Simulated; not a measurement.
## SnO₂ and its competing phases

The calculation used DFT PBE, scalar-relativistic, plane waves, PAW. Settings: cutoff 420 eV, Γ-centred meshes spaced at most about 0.3 Å⁻¹, and about 0.25 Å⁻¹ or finer for metals (2π included), Gaussian smearing. No spin polarisation.

Energies over the elements count from the elements' standard structures at the same level (O₂ as a molecule), with no fitted energy shifts. The references include grey tin.

Temperature and zero-point effects are left out. Weakly bound directions are ill-defined at this level, which has no dispersion term (F-43m), and this can change margins and order among such cells.

The competitors are the elements and 5 reference phases of this chemical system (from databases or known types: Sn2O, Sn3O, Sn3O4, SnO, SnO2), relaxed at the same level; other known phases may be missing.

The candidate was reached from: random cell.

```cif
data_structure
_symmetry_space_group_name_H-M 'F-43m'
_symmetry_Int_Tables_number 216
_cell_length_a 7.8767
_cell_length_b 7.8767
_cell_length_c 7.8767
_cell_angle_alpha 90.000
_cell_angle_beta 90.000
_cell_angle_gamma 90.000
_cell_volume 488.70
loop_
_atom_site_label
_atom_site_type_symbol
_atom_site_symmetry_multiplicity
_atom_site_Wyckoff_symbol
_atom_site_fract_x
_atom_site_fract_y
_atom_site_fract_z
_atom_site_occupancy
Sn1 Sn 4 c 0.25000 0.25000 0.25000 1
Sn2 Sn 4 d 0.25000 0.25000 0.75000 1
O1 O 16 e 0.89252 0.39252 0.10748 1
```

Task: Is it stable, and against what?

Result: Not the lowest form: another structure of the same formula lies lower. Its formation energy is 0.138 eV/atom. The lowest competing phase at this composition is this:

| phase | space group | source | share of atoms | ΔE_f (eV/atom) |
| --- | --- | --- | --- | --- |
| SnO2 | P4_2/mnm (No. 136) | Materials Project | 1.0000 | -1.612 |

The candidate lies 1.75 eV/atom above this phase. The candidate matches no cell in the subsets of the Crystallography Open Database and the Materials Project at hand. A phase this far over the hull is unlikely to be made.
